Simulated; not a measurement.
**Relaxation: Bi4Se3**

input.yaml:

```yaml
crystal:
  lattice:
    - [2.0749183, 3.76439043, -0.01143889]
    - [-2.17433427, 3.82178834, 0.04154839]
    - [-0.13365686, -2.47400617, 12.93983359]
  atoms:
    - { symbol: Bi, position: [0.058666, 0.192141, 0.442919] }
    - { symbol: Bi, position: [0.872373, 0.857543, 0.576231] }
    - { symbol: Bi, position: [0.333012, 0.272233, 0.857099] }
    - { symbol: Bi, position: [0.699414, 0.61429, 0.134207] }
    - { symbol: Se, position: [0.015357, 0.026511, 0.0103] }
    - { symbol: Se, position: [0.462505, 0.37363, 0.289508] }
    - { symbol: Se, position: [0.560898, 0.580493, 0.683475] }
kpoints:
  mp_grid: { grid: [5, 5, 2], shift: [0.5, 0.5, 0.0] }
magnetization:
  spin_polarized: false
scf:
  occupations: { method: gaussian, width: 0.0802 }
  lower_state_search: "off"
hamiltonian:
  pseudopotentials: { kind: paw }
  xc: pbesol
basis:
  ecutwfc: 420
  fft_grid_basis: typed
relax:
  max_steps: 60
  f_tol: 0.03
output:
  forces: true
  stress: true
  eigenvalues: true
  bader: false
  populations: true
  elf: true
  write_potential: true
  volumetric_format: npy
  dos:
    e_range: [-12, 8]
    de: 0.05
    projected: { site_lists: { Bi: [Bi], Se: [Se] } }
  write_density: true
checkpoint:
  read: saved_state
```

The command:

```bash
dft run input.yaml --threads 2 --pin off --max-ram 2560MiB --backend cpu --events-out ev --progress --plain --runs-dir out
```

Origin of the cell: a known structure type with other elements, at an estimated volume, so it need not be a known compound.

The saved state is a converged single point of the same cell.

Steps:

```json
{"step": "1", "ΔF (meV/atom)": "0.0", "max force component (eV/Å)": "2.474", "SCF iterations": "7", "step was": "accepted"}
{"step": "2", "ΔF (meV/atom)": "-137.5", "max force component (eV/Å)": "2.051", "SCF iterations": "6", "step was": "accepted"}
{"step": "3", "ΔF (meV/atom)": "-223.3", "max force component (eV/Å)": "1.570", "SCF iterations": "7", "step was": "accepted"}
{"step": "4", "ΔF (meV/atom)": "-280.6", "max force component (eV/Å)": "0.815", "SCF iterations": "6", "step was": "accepted"}
{"step": "5", "ΔF (meV/atom)": "-304.1", "max force component (eV/Å)": "0.102", "SCF iterations": "6", "step was": "accepted"}
{"step": "6", "ΔF (meV/atom)": "-304.9", "max force component (eV/Å)": "0.028", "SCF iterations": "8", "step was": "accepted"}
```

The starting structure.

Space group P1 (No. 1); the run's cell has a = 4.298 Å, b = 4.397 Å, c = 13.175 Å, α = 98.56°, β = 99.90°, γ = 58.50°. Shortest distances: Bi–Se 2.65 Å, Bi–Bi 2.89 Å.

The relaxed structure.

Space group P1 (No. 1); the run's cell has a = 4.298 Å, b = 4.397 Å, c = 13.175 Å, α = 98.56°, β = 99.90°, γ = 58.50°. Shortest distances: Bi–Se 2.87 Å, Bi–Bi 3.03 Å.

```xyz
7
Lattice="2.0749 3.7644 -0.0114 -2.1743 3.8218 0.0415 -0.1337 -2.4740 12.9398" Properties=species:S:1:pos:R:3 pbc="T T T"
Bi   -0.1051   -0.0117    5.6072
Bi   -0.1149    5.0602    7.3553
Bi   -0.1399   -0.0025   11.1472
Bi   -0.0146    5.0216    1.7919
Se    0.0291   -0.0448   -0.0171
Se    0.0448    2.4984    3.2717
Se   -0.2125    2.5213    9.6692
```

| Quantity | Value |
| --- | --- |
| Free energy lowered by | 304.9 meV/atom |
| Final pressure | -0.35 GPa |
| Relaxation steps listed | 6 |
| Formation energy (elements under the same functional, gases as molecules, uncorrected) | -0.258 eV/atom |

Caveats: no spin-orbit coupling, though heavy elements are present; the SCF threshold is looser than advised for a stress.

The run took 4.2 min on 2 threads of Arm Neoverse N1, on a shared host, peak memory 0.69 GiB, from a saved density.
